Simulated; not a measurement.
Level: r2SCAN, no spin polarisation; 500 eV; 8×8×4 Γ-centred mesh; gaussian occupations (width 0.0429 eV); the program, fixed geometry.

Computed maps in the lattice plane spanned by a (left to right, 3.94 Å, 12 points from zero) and b (bottom to top, 3.94 Å, 12 points from zero), 90° apart, at height 0.000 along c. The fields are smooth PAW ones with compensation charges, not the true ones near nuclei.

Valence density. Digits on a logarithmic scale: 0 up to 0.03 e/Å³, each further digit a factor of 1.6, 9 from 1.3 e/Å³ up:
```
875322222357
554322222345
433233433233
222345554322
222357875322
222458985422
222357875322
222345554322
433233433233
554322222345
875322222357
985422222458
```

ELF. Ten even steps from '0' (0.02) to '9' (1.00):
```
999500000599
998100000189
651015651015
000189998100
000599999500
000699999600
000599999500
000189998100
651015651015
998100000189
999500000599
999600000699
```

Q: The cell is CaHCl. Which atoms lie within 0.2 Å of this plane, and where (fractions of a and b)?

A: H at (0.00, 0.00), H at (0.50, 0.50). The whole cell:
```
Ca H Cl
1.0
     3.94102    0.00000    0.00000
     0.00000    3.94102    0.00000
     0.00000    0.00000    6.69108
Ca H Cl
2 2 2
Direct
  0.00000 0.50000 0.19900
  0.50000 0.00000 0.80100
  0.00000 0.00000 0.00000
  0.50000 0.50000 0.00000
  0.00000 0.50000 0.66000
  0.50000 0.00000 0.34000
```

Origin: a known structure type with other elements, at an estimated volume, so it need not be a known compound.

The run behind this (6 atoms in its input) needed 19 s of wall time on one thread of AMD EPYC 9R05 (Zen 5), with a peak memory of 0.59 GiB. Command: `dft run input.yaml --threads 1 --pin off --max-ram 2560MiB --backend cpu --events-out ev --progress --plain --runs-dir out`. The host was shared with other jobs. The program was a development build.
